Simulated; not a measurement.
Question: Each is relaxed and computed with DFT-PBE with PAW potentials. Which is the only metal?
A. Mg2Si, Pn-3m (Mg on 4c, Si on 2a)
B. Y3Si, Fm-3m (Si on 4a, Y on 4b, Y on 8c)
C. Li6SI2O, Fm-3m (Li on 24e, I on 8c, S on 4a, O on 4b)
D. Ca6Sb2PN, Fm-3m (Ca on 24e, Sb on 8c, P on 4a, N on 4b)

Answer: B, Y3Si, Fm-3m (Si on 4a, Y on 4b, Y on 8c). Y3Si: metal; Li6SI2O: gap 3.57 eV (direct); Mg2Si: gap 0.31 eV (direct); Ca6Sb2PN: gap 0.63 eV (direct). Constructed cells (a structure type filled with these elements, in neither database checked): Y3Si, Fm-3m (Si on 4a, Y on 4b, Y on 8c); Mg2Si, Pn-3m (Mg on 4c, Si on 2a). Typed or built starts, not in the databases checked: Li6SI2O, Fm-3m (Li on 24e, I on 8c, S on 4a, O on 4b); Ca6Sb2PN, Fm-3m (Ca on 24e, Sb on 8c, P on 4a, N on 4b). Not the usual ambient phase: Mg2Si, Pn-3m (Mg on 4c, Si on 2a). Unstable at this level: Y3Si, Fm-3m (Si on 4a, Y on 4b, Y on 8c). All cells were relaxed under the symmetry of their starts (and spin orders); stability against distortions was not tested throughout. Rows with no word on spin ran without spin polarisation. Spin–orbit coupling is left out wherever it is not named.

Potentials: the later of the program's two PAW sets.
